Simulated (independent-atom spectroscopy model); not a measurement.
## SrLa₂O₄: electron backscattering and penetration

Material: SrLa₂O₄, density 5.144 g/cm³ (from a DFT-relaxed cell). Monte Carlo simulation with 6000 electron tracks, free-atom Dirac elastic cross sections and the Joy-Luo stopping power; no straggling, secondaries or channelling.

Beam tilt 30° from the normal.

```
beam (keV)  backscatter coefficient  mean exit energy / beam energy  depth holding 99 % of tracks (nm)  median deposition depth (nm)  radius holding 90 % of exits (nm)
         7                     0.39                            0.73                                340                            97                                190
        20                     0.41                            0.74                               1800                           520                               1000
        50                     0.42                            0.74                               8000                          2300                               4600
```

Run: 2.8 s of CPU time on 1 thread of Intel(R) Xeon(R) Processor @ 2.60GHz (shared host), peak memory 0.87 GiB.
